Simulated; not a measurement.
Data:

TiPbO$_{3}$:
```yaml
crystal:
  lattice:
    - [3.91959, 0.00000, 0.00000]
    - [0.00000, 3.91959, 0.00000]
    - [0.00000, 0.00000, 3.91959]
  atoms:
    - { symbol: Ti, position: [0.50000, 0.50000, 0.50000] }
    - { symbol: Pb, position: [0.00000, 0.00000, 0.00000] }
    - { symbol: O, position: [0.50000, 0.00000, 0.50000] }
    - { symbol: O, position: [0.00000, 0.50000, 0.50000] }
    - { symbol: O, position: [0.50000, 0.50000, 0.00000] }
```

This is the PBEsol-relaxed structure.

Question: All from PBEsol (plane waves, PAW), unless another level is named. Estimate the electron effective mass with spin–orbit coupling, band 2 of 2 at the edge.

Answer: 0.44 along [100], 0.53 along [110], 0.63 along [111] (mₑ).

Question: Next, the hole effective mass with spin–orbit coupling?

Answer: 0.21, 0.73, 0.73 mₑ (principal values).

Question: Give the electron effective mass, band 1 of 3 at the edge.

Answer: 0.95 along [110], 0.72 along [111] (mₑ).

Question: And the HSE06 gap on the PBEsol cell?

Answer: 2.71 eV.

Space group Pm-3m (cubic perovskite). This is a known high-temperature phase of the composition, computed here at zero pressure and temperature. The PBEsol relaxation kept the symmetry of its start. At this level the phase is dynamically unstable (imaginary phonons). No spin polarisation was allowed. Scalar-relativistic: spin–orbit coupling is off unless named, which matters more the heavier the elements.

Potentials: the earlier of the program's two PAW sets. The files were generated under PBE; for other functionals the program regenerates the frozen cores, and for LDA and PBEsol the local potential too.
